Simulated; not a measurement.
# Stress against strain in SbPt

```xyz
4
Lattice="4.1300 0.0000 0.0000 -2.0650 3.5767 0.0000 0.0000 0.0000 5.4720" Properties=species:S:1:pos:R:3 pbc="T T T"
Sb    0.0000    2.3845    1.3680
Sb    2.0650    1.1922    4.1040
Pt    0.0000    0.0000    0.0000
Pt    0.0000    0.0000    2.7360
```

Atoms are numbered in the order listed.

The cell is COD entry 1010041, as deposited and not checked against the literature; nothing was relaxed.

Spin–orbit coupling is left out, though it moves levels of the heavy atoms by tenths of an eV or more.

These are results of an electronic-structure code, DFT, LDA, all-electron LAPW, scalar-relativistic, not measurements.

Numerical set-up: a Γ-centred 11×11×8 k mesh, Fermi–Dirac smearing of 0.08 eV, basis error target 0.5 meV/atom, no spin polarisation.

The strain is applied along the Cartesian axes of the cell as listed (the other components stay zero). Fractional coordinates are held (clamped ions).

σ is the change of stress from the unstrained cell, whose pressure is -0.07 GPa (positive in compression); in σ tension is positive, so slopes are stress–strain coefficients at that pressure. In a metal the k mesh adds noise.

Only quantities that a quadratic follows smoothly over the whole series are listed; rougher ones are left out.

```
    εzz  σzz (GPa)  σxx (GPa)
-0.0200      -5.87      -2.32
-0.0100      -2.75      -1.14
 0.0000       0.00       0.00
 0.0200       4.52       2.22
```

(1) Fit the series and read off the stiffness at zero strain.

(2) One run, at εzz = 0.0100, is withheld. Predict its row.

## Answers

(1) Least-squares fits y = p0 + p1 x + p2 x² to the rows give σzz (GPa): p1 = 260, p2 = -1700; σxx (GPa): p1 = 113, p2 = -130. So C33 = 260 GPa and C13 = 113 GPa, for these axes.

(2) The fits give 2.43, 1.12; the run gave 2.42, 1.12.

Run times: 5 timed runs behind this (inputs of 4 atoms) took 3.5 to 4.9 min of wall time each (median 3.6 min), on one thread of Arm Neoverse V1. Launch command: `dft run input.yaml --threads 1 --pin off --max-ram 4096MiB --backend cpu --events-out ev --progress --plain --runs-dir out`. The hosts were shared with other jobs. The program was a development build.
